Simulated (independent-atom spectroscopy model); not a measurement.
**X-ray reflectivity of TiN / Al₂O₃**

Calculated: specular X-ray reflectivity by Parratt recursion with Névot-Croce roughness and Henke factors; no beam divergence or background; θ is the grazing angle of incidence, not 2θ. Photon energy 6930.3 eV; layers from the top.

```
layer  density (g/cm³)  thickness (nm)  roughness of its top (nm)
  TiN             4.56            27.7                       0.33
Al₂O₃             3.95       substrate                       0.78
```

(θ (°), log₁₀ R): (0.090, -0.02), (0.130, -0.03), (0.170, -0.04), (0.210, -0.05), (0.250, -0.07), (0.290, -0.11), (0.330, -0.21), (0.370, -0.59), (0.410, -1.09), (0.450, -1.24), (0.490, -1.53), (0.530, -1.79), (0.570, -1.85), (0.610, -1.98), (0.650, -2.22), (0.690, -2.35), (0.730, -2.37), (0.770, -2.47), (0.810, -2.66), (0.850, -2.78), (0.890, -2.78), (0.930, -2.85), (0.970, -3.00), (1.010, -3.12), (1.050, -3.14), (1.090, -3.17), (1.130, -3.27), (1.170, -3.41), (1.210, -3.45), (1.250, -3.46), (1.290, -3.52), (1.330, -3.64), (1.370, -3.72), (1.410, -3.73), (1.450, -3.76), (1.490, -3.85), (1.530, -3.95), (1.570, -3.98), (1.610, -3.99), (1.650, -4.05), (1.690, -4.14), (1.730, -4.20), (1.770, -4.22), (1.810, -4.25), (1.850, -4.32), (1.890, -4.40), (1.930, -4.43), (1.970, -4.45), (2.010, -4.50), (2.050, -4.57)

The reflectivity stays below one half from 0.37° on. Away from its ends the grid shows no minima deeper than 0.02 in log₁₀ R, and log₁₀ R is -4.6 at 2.05°.
